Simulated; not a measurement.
HgS in space group P3_221 (No. 154; Hg on 3a, S on 3b) at seven volumes, DFT-r²SCAN+D4 with PAW potentials, shape and atoms relaxed at each. One row is withheld.

```
V (Å³/atom)  P (GPa)  gap on the k-mesh (eV)
-----------  -------  ----------------------
22.190          2.88                    1.43
22.921          1.64                    1.55
23.653          0.77                    1.68
24.385          0.00                    1.79
25.116         -0.56                    1.89
25.848         -1.00                    1.98
26.579             ?                       ?
```

### Question
Fit the shown pressures and predict the withheld one.

### Answer
P = (3/2)B₀(x^(7/2) − x^(5/2))[1 + (3/4)(B′ − 4)(x − 1)] with x = (V₀/V)^(2/3). Least squares on the six rows gives V₀ = 24.392 Å³/atom, B₀ = 21.4 GPa, B′ = 7.49. At V = 26.579, x = 0.9444 and P = -1.32 GPa. The run itself gave -1.33 GPa.

### Question
Do the same for the gap.

### Answer
A parabola in y = ln(V/V₀) gives E_g = 1.79 + (3.5)y + (-3)y² eV; at y = 0.0859 that is 2.07 eV. The run gave 2.07 eV.

The cell was relaxed with r²SCAN+D4 under the symmetry of its start; of distortions, only those at the zone centre were tested. Scalar-relativistic: spin–orbit coupling is off unless named, which matters more the heavier the elements.

Potentials: the later of the program's two PAW sets.
